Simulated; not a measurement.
NaCuSe:
Space group P4/nmm, origin choice 1 (No. 129); a = b = 4.099 Å, c = 6.898 Å, α = β = γ = 90.00°

```tsv
atom	site	symmetry	x	y	z
Na	2c	4mm	0.5000	0.0000	0.1631
Cu	2b	-4m2	0.5000	0.5000	0.5000
Se	2c	4mm	0.0000	0.5000	0.2783
```

Relaxed at zero pressure with plane-wave PAW PBE.

The volume is raised by 3 % and shape and atoms relax at that volume. What pressure results, and how do the axes share the change?

-1.1 GPa; a 0.9 %, b 0.9 %, c 1.2 %; the energy rises by 2 meV/atom.

Give the new structure.


Space group P4/nmm, origin choice 1 (No. 129); a = b = 4.136 Å, c = 6.978 Å, α = β = γ = 90.00°

```
atom  site  symmetry       x       y       z
----  ----  --------  ------  ------  ------
Na      2c       4mm  0.5000  0.0000  0.1651
Cu      2b      -4m2  0.5000  0.5000  0.5000
Se      2c       4mm  0.0000  0.5000  0.2815
```

The phase is kept; no other phase was compared at this pressure.

The first step of the workflow began from a Materials Project structure, measured or hypothetical; the Crystallography Open Database files this formula in space group No. 129, but the cells were not matched. Whether it is the stable phase at ambient conditions was not checked. The cell was relaxed with PBE under the symmetry of its start; of distortions, only those at the zone centre were tested. No spin polarisation was allowed.

Potentials: the later of the program's two PAW sets.
